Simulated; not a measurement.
Consider the following.

KI:
```
CELL_PARAMETERS angstrom
      0.00000     3.57194     3.57194
      3.57194     0.00000     3.57194
      3.57194     3.57194     0.00000
ATOMIC_POSITIONS crystal
  K  0.00000 0.00000 0.00000
  I  0.50000 0.50000 0.50000
```

This is the HSE06-relaxed structure.

Problem. All from plane-wave PAW HSE06, unless another level is named. Predict the band gap.

Solution. 4.88 eV (direct).

Problem. Predict the valence-band maximum.

Solution. at Γ.

Space group Fm-3m (rock salt). The HSE06 relaxation kept the symmetry of its start. The hybrid was solved on a coarse mesh, the path and, where they were found, the r²SCAN edge points; its band edges are the extreme levels among these. Scalar-relativistic: spin–orbit coupling is off unless named, which matters more the heavier the elements.

Potentials: the later of the program's two PAW sets.
